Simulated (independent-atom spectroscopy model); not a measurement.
## Angle-resolved photoemission from 4.6 nm MgF₂ on GaN

Model calculation of the angle-resolved photoelectron peak ratio of a uniform film on a substrate, with effective attenuation lengths from TPP-2M inelastic mean free paths (nominal band gaps) corrected for elastic scattering by the single-scattering albedo, Dirac-Hartree-Slater cross sections, magic-angle geometry in the dipole approximation. Angles are from the surface normal. Film MgF₂ (2.81 g/cm³) on GaN (6.15 g/cm³), photon energy 9251.7 eV, peaks Mg 1s (film) and Ga 2s (substrate).

Attenuation lengths: 16.1 nm for the film peak in the film, 16.2 nm for the substrate peak in the film and 9.61 nm in the substrate.

The ratio is R = R∞·[1 − exp(−d/(L_f cos θ))]/exp(−d/(L_s cos θ)), with L_f and L_s the first two lengths and R∞ = 0.4634 the ratio of the bulk signals, which holds the third.

| emission angle (°) | film/substrate ratio |
| --- | --- |
| 0 | 0.153 |
| 10 | 0.155 |
| 20 | 0.164 |
| 30 | 0.180 |
| 40 | 0.209 |
| 45 | 0.230 |
| 50 | 0.258 |
| 55 | 0.298 |
